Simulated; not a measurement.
How far is this TaGe4 from the hull?

Level of theory: DFT PBE, scalar-relativistic, plane waves, PAW. Settings: cutoff 420 eV, Γ-centred meshes spaced at most about 0.3 Å⁻¹, and about 0.25 Å⁻¹ or finer for metals (2π included), Gaussian smearing. No spin polarisation.

Formation energies are uncorrected and refer to the elements' standard structures at the same level.

All energies are static (0 K, no zero-point motion). These runs have no spin–orbit coupling, which can matter for Ta.

The competitors are the elements and 3 reference phases of this chemical system (from databases or known types: Ta3Ge, Ta5Ge3, TaGe2), relaxed at the same level; other known phases may be missing.

The candidate was reached from: MnB4 type (Immm).

```cif
data_structure
_symmetry_space_group_name_H-M 'P 1'
_symmetry_Int_Tables_number 1
_cell_length_a 5.7170
_cell_length_b 5.7170
_cell_length_c 5.7170
_cell_angle_alpha 143.923
_cell_angle_beta 118.328
_cell_angle_gamma 73.576
_cell_volume 95.01
loop_
_atom_site_label
_atom_site_type_symbol
_atom_site_fract_x
_atom_site_fract_y
_atom_site_fract_z
_atom_site_occupancy
Ta1 Ta 0.00000 0.00000 0.00000 1
Ge1 Ge 0.56293 0.35189 0.21104 1
Ge2 Ge 0.14086 0.35189 0.78896 1
Ge3 Ge 0.43707 0.64811 0.78896 1
Ge4 Ge 0.85914 0.64811 0.21104 1
```

The lowest competing mixture at this composition:

| phase | space group | source | share of atoms | ΔE_f (eV/atom) |
| --- | --- | --- | --- | --- |
| Ge | - | element | 0.4000 | -0.0032 |
| TaGe2 | P6_222 (No. 180) | COD | 0.6000 | -0.222 |

The lowest database cell of Ge (-0.0032) lies slightly below the reference, hence the non-zero entry.

Question: What are the hull's energy here, the candidate's formation energy and its margin?

Answer: The hull lies at -0.134 eV/atom, the weighted sum of the last column. The candidate has 0.239 eV/atom, which is 0.37 eV/atom above it. The candidate matches no cell in the subsets of the Crystallography Open Database and the Materials Project at hand. The margin is far too high for a likely synthesis. It holds Ge–Ge bonds in all directions (shortest 2.47 Å).
